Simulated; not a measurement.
Relaxed-ion elastic tensor of LaBiS$_{2}$O in space group P4/nmm (No. 129; Pearson symbol tP10) in GPa (Voigt order), plane-wave PAW LDA; density 6.54 g/cm³, 21.73 Å³ per atom.

|  | 1 | 2 | 3 | 4 | 5 | 6 |
|---|---|---|---|---|---|---|
| 1 | 151 | 65.6 | 42.3 | 0.0 | 0.0 | 0.0 |
| 2 | 65.6 | 151 | 42.3 | 0.0 | 0.0 | 0.0 |
| 3 | 42.3 | 42.3 | 86.1 | 0.0 | 0.0 | 0.0 |
| 4 | 0.0 | 0.0 | 0.0 | 15.2 | 0.0 | 0.0 |
| 5 | 0.0 | 0.0 | 0.0 | 0.0 | 15.2 | 0.0 |
| 6 | 0.0 | 0.0 | 0.0 | 0.0 | 0.0 | 71.8 |

Q: Is the crystal mechanically stable?

A: Yes: the smallest eigenvalue of C is 15.2 GPa.

Q: Work out the Voigt, Reuss and Hill averages.

A: K_V = 76.4, K_R = 68.6, K_H = 72.5; G_V = 36.3, G_R = 25.1, G_H = 30.7 GPa.

Q: Give Young's modulus, Poisson's ratio, Pugh's ratio and the universal anisotropy index.

A: E = 9KG/(3K + G) = 80.6 GPa; ν = 0.31; K/G = 2.36 (ductile by the Pugh limit of 1.75); A_U = 5G_V/G_R + K_V/K_R − 6 = 2.35.

Q: Estimate the sound speeds and the Debye temperature.

A: v_l = √((K + 4G/3)/ρ) = 4160 m/s, v_t = √(G/ρ) = 2170 m/s, mean 2420 m/s; Θ = (h/k)(3n/4πV)^(1/3) v_m = 259 K.

Q: Solve the Christoffel equation for the three sound speeds along x, y, z.

A: Eigenvalues of C_ijkl n_j n_l equal ρv². In km/s, slowest first: x 1.52, 3.31, 4.80; y 1.52, 3.31, 4.80; z 1.52, 1.52, 3.63.

Q: How much does each axis shrink under pressure?

A: Linear compressibilities β_i = Σ_j S_ij (j = 1 to 3): x 2.9, y 2.9, z 8.8 per TPa.

The first step of the workflow began from a Materials Project structure, measured or hypothetical; the Crystallography Open Database copy checked does not list it. Whether it is the stable phase at ambient conditions was not checked. The cell was relaxed with LDA under the symmetry of its start; phonons show weakly imaginary modes. A crystal of weakly bound layers computed without a dispersion correction: the cell and the soft elastic constants depend strongly on that. Scalar-relativistic: spin–orbit coupling is off unless named, which matters more the heavier the elements.

Potentials: the earlier of the program's two PAW sets. The files were generated under PBE; for other functionals the program regenerates the frozen cores, and for LDA and PBEsol the local potential too.
